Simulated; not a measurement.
Na₃Ga: what symmetry allows forces and stress to be

```
CELL_PARAMETERS angstrom
4.92944 0.00000 0.00000
0.00000 4.63953 0.00000
0.00000 0.00000 4.92944
ATOMIC_POSITIONS crystal
Na 0.50000 0.00000 0.50000
Na 0.00000 0.42683 0.50000
Na 0.50000 0.57317 0.00000
Ga 0.00000 0.00000 0.00000
```

Computed with an electronic-structure code, DFT PBEsol, scalar-relativistic, plane waves, PAW.

Settings: cutoff 420 eV, Γ-centred mesh 8×8×8 on the computed 4-atom cell, Gaussian smearing of 0.10 eV; no spin polarisation.

This distorted cell has space group P-4m2, with 8 operations.

Problem. Without a calculation: in which directions can each atom feel a force?

Solution. A force must be left unchanged by every operation that keeps its atom in place, so it lies in the space that those operations leave fixed. Atoms that the group maps onto each other feel forces of one size.
```tsv
atom	site symmetry	operations at the site	equivalent to atom	allowed force (Cartesian)
Na1	-4m2	8	1	none
Na2	2mm.	4	2	along (0.00, 1.00, 0.00)
Na3	2mm.	4	2	along (0.00, 1.00, 0.00)
Ga4	-4m2	8	4	none
```

That leaves 1 independent force component of 12. A relaxation in this cell that keeps the symmetry moves the atoms in these directions alone.

Problem. And the stress tensor?

Solution. It must be invariant under the point group, which leaves 2 independent components: yz, xz, xy vanish; xx = zz.

Problem. Do the computed values obey this?

Solution. Yes. Forces (eV/Å):
```
Na1  0.000  0.000  0.000
Na2  0.000  0.328  0.000
Na3  0.000 -0.328  0.000
Ga4  0.000  0.000  0.000
```

Stress (GPa, compression positive, xx yy zz yz xz xy): -0.29 -0.18 -0.29 0.00 0.00 0.00. The program imposes the same operations on density, forces and stress, so this confirms the analysis and is no independent test of the calculation.

Run time: the PBEsol single point behind this (4 atoms in its input) took 7.6 s of wall time on one thread (processor not recorded). The program was a development build.
